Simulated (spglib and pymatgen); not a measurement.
Space group R-3m, hexagonal axes (No. 166); a = b = 3.666 Å, c = 19.607 Å, α = β = 90.00°, γ = 120.00°

| atom | site | symmetry | x | y | z |
|---|---|---|---|---|---|
| Ni | 3a | -3m | 0.0000 | 0.0000 | 0.0000 |
| Br | 6c | 3m | 0.0000 | 0.0000 | 0.2611 |

Decompose the zone-centre vibrations into irreducible representations and say which are IR or Raman active.

Point group -3m, 3 atoms in the primitive cell, 9 modes. Γ = A1g + Eg + 2A2u + 2Eu. Acoustic: A2u + Eu. IR active: A2u + Eu. Raman active: A1g + Eg. Silent: none. (Labels as in phonopy's character tables, standard setting.)

Coordinates from mp-27637 of the Materials Project (computed, not measured). Analysis: spglib and pymatgen, 0.01 Å.
